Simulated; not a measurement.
CsH₃O₂ in space group Amm2 (No. 38; Pearson symbol oS12) at seven volumes, the unnamed program at the r²SCAN level (PAW), shape and atoms relaxed at each. One row is withheld.

```csv
V (Å³/atom),P (GPa),gap on the k-mesh (eV)
11.649,?,?
12.033,1.65,5.29
12.417,0.74,5.15
12.801,0.00,4.99
13.185,-0.60,4.84
13.569,-1.08,4.69
13.953,-1.43,4.56
```

Fit the shown pressures and predict the withheld one.

Third-order Birch–Murnaghan: P = (3/2)B₀(x^(7/2) − x^(5/2))[1 + (3/4)(B′ − 4)(x − 1)] with x = (V₀/V)^(2/3). Least squares on the six rows gives V₀ = 12.798 Å³/atom, B₀ = 22.04 GPa, B′ = 6.44. At V = 11.649, x = 1.0647 and P = 2.80 GPa. The run itself gave 2.74 GPa.

Do the same for the gap.

A parabola in y = ln(V/V₀) gives E_g = 4.99 + (-5.0)y + (-1)y² eV; at y = -0.0941 that is 5.45 eV. The run gave 5.34 eV, so one smooth curve does not hold; the edges may move to other bands or points.

The first step of the workflow began from a Materials Project structure, measured or hypothetical; the Crystallography Open Database copy checked does not list it. COD files the formula under space group No. 141. Its standing as an ambient phase is unchecked. The r²SCAN relaxation kept the symmetry of its start; whether a distortion lowers the energy is not shown. Scalar-relativistic: spin–orbit coupling is off unless named, which matters more the heavier the elements.

Potentials: the later of the program's two PAW sets.
